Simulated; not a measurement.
Values for one crystal, relaxed and computed with PBEsol (plane waves, PAW); other levels are named.

| Quantity | Value |
|---|---|
| Volume per atom | 17.99 Å³ |
| Electronic character | metallic (no gap) |
| Dynamical stability on the path | stable (no imaginary branch) |
| Density of states at the Fermi level | 0.09 states/eV per atom (mean over ±0.08 eV) |
| Pressure derivative B′ | 4.1 |
| Mechanical stability | stable (all eigenvalues of C positive) |
| Zero-point energy | 55.5 meV/atom |

**Question.** Pick the material that matches.
A) B, diamond
B) Ge, P6_3/mmc (Ge on 4e, Ge on 4f)
C) Si, Ia-3 (Si on 16c)
D) C, P4_2/mmc (C on 2e, C on 4i)

**Answer.** C, Si, Ia-3 (Si on 16c)

The workflow started from an entry of the Crystallography Open Database (COD), which files this formula under 3 space groups. It is not the phase usual at ambient conditions (space group No. 227). Symmetry was held in the PBEsol relaxation.

Potentials: the earlier of the program's two PAW sets. The files were generated under PBE; for other functionals the program regenerates the frozen cores, and for LDA and PBEsol the local potential too.
